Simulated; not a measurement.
# Cohesion in the molecular crystal C6H6BrN

Level of theory: DFT PBE+D3(BJ), scalar-relativistic, plane waves, PAW.

Plane waves to 420 eV, a k mesh through Γ of 4×4×4 on the computed 28-atom cell and Gaussian smearing (0.02 eV); no spin polarisation.

The relaxed primitive cell holds 2 C6H6BrN (symmetry kept; residual pressure 0.00 GPa). Each molecule is also computed alone in a box with 9 Å or more between images, first as cut from the crystal, then relaxed.

```cif
data_structure
_symmetry_space_group_name_H-M 'P 1'
_symmetry_Int_Tables_number 1
_cell_length_a 6.1055
_cell_length_b 6.5725
_cell_length_c 7.8667
_cell_angle_alpha 90.000
_cell_angle_beta 92.565
_cell_angle_gamma 90.000
_cell_volume 315.36
loop_
_atom_site_label
_atom_site_type_symbol
_atom_site_fract_x
_atom_site_fract_y
_atom_site_fract_z
_atom_site_occupancy
H1 H 0.76541 0.25000 0.11087 1
H2 H 0.23459 0.75000 0.88913 1
H3 H 0.98858 0.25000 0.38500 1
H4 H 0.01142 0.75000 0.61500 1
H5 H 0.38266 0.25000 0.64692 1
H6 H 0.61734 0.75000 0.35308 1
H7 H 0.71849 0.25000 0.81382 1
H8 H 0.28151 0.75000 0.18618 1
H9 H 0.93459 0.11479 0.72061 1
H10 H 0.06541 0.61479 0.27939 1
H11 H 0.06541 0.88521 0.27939 1
H12 H 0.93459 0.38521 0.72061 1
C1 C 0.45920 0.25000 0.24135 1
C2 C 0.54080 0.75000 0.75865 1
C3 C 0.68679 0.25000 0.23220 1
C4 C 0.31321 0.75000 0.76780 1
C5 C 0.80920 0.25000 0.38566 1
C6 C 0.19080 0.75000 0.61434 1
C7 C 0.70326 0.25000 0.54023 1
C8 C 0.29674 0.75000 0.45977 1
C9 C 0.47450 0.25000 0.53086 1
C10 C 0.52550 0.75000 0.46914 1
C11 C 0.82931 0.25000 0.70803 1
C12 C 0.17069 0.75000 0.29197 1
Br1 Br 0.28043 0.25000 0.03257 1
Br2 Br 0.71957 0.75000 0.96743 1
N1 N 0.35385 0.25000 0.38359 1
N2 N 0.64615 0.75000 0.61641 1
```

**Question.** How strongly is the crystal bound?

**Answer.** -0.826 eV (-79.7 kJ/mol) a molecule against the relaxed free molecules, without zero-point or thermal terms. Free molecules keep the site symmetry that they have in the crystal, and one conformer stands for all of a formula. The molecules are strained by 0.004 eV each in the crystal, which takes 157.7 Å³ a molecule. The gap on the mesh is 3.71 eV in the crystal and 4.03 eV between the free molecule's highest filled and lowest empty level.

The start is a cell measured at 120 K (doi:10.1107/S2414314616000900), with 160.06 Å³ a molecule; a static calculation leaves out thermal expansion, so the difference isn't the functional's error alone.

Cost: 3 runs of about 7.9 core-minutes in all, on Arm Neoverse V1 (shared hosts).